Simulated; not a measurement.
Computed properties of CsCl

CsCl (rock salt, Fm-3m), a = b = c = 6.737 Å, α = β = γ = 90.00°; the cell used has 2 atoms.

Space group Fm-3m (No. 225), rock salt; conventional cell a = b = c = 6.737 Å, α = β = γ = 90.00°.

Method: DFT-LDA with PAW potentials. Structure relaxed to zero pressure with the same functional. Other levels are named where they apply.

**Cell and energy**

| Property | Value |
|---|---|
| Volume per atom | 38.21 Å³ |
| Density | 3.66 g/cm³ |
| Formation energy from the elements (no fitted shifts) | -1997 meV/atom |

**Electronic structure**

| Property | Value |
|---|---|
| Band gap | 4.73 eV (indirect) |
| Valence-band maximum | at X |
| Conduction-band minimum | at Γ |
| Smallest direct gap on the standard path | 4.88 eV |
| Electron effective mass | 0.38 mₑ (isotropic) |
| Hole effective mass | 0.56, 8.1, 8.1 mₑ (principal values) |

**Mechanics**

| Quantity | Result |
|---|---|
| Bulk modulus (Birch–Murnaghan fit) | 19.4 GPa |
| Pressure derivative B′ | 5.3 |

The first step of the workflow began from a Materials Project structure, measured or hypothetical; the Crystallography Open Database files this formula in space group No. 225, but the cells were not matched. It is not the phase usual at ambient conditions (space group No. 221). The cell was relaxed with LDA under the symmetry of its start; its stability against distortions is not shown here. The references are the lowest solids computed at this level, not always the standard phases (solids in place of the gases). Scalar-relativistic: spin–orbit coupling is off unless named, which matters more the heavier the elements.

Potentials: the earlier of the program's two PAW sets. The files were generated under PBE; for other functionals the program regenerates the frozen cores, and for LDA and PBEsol the local potential too.
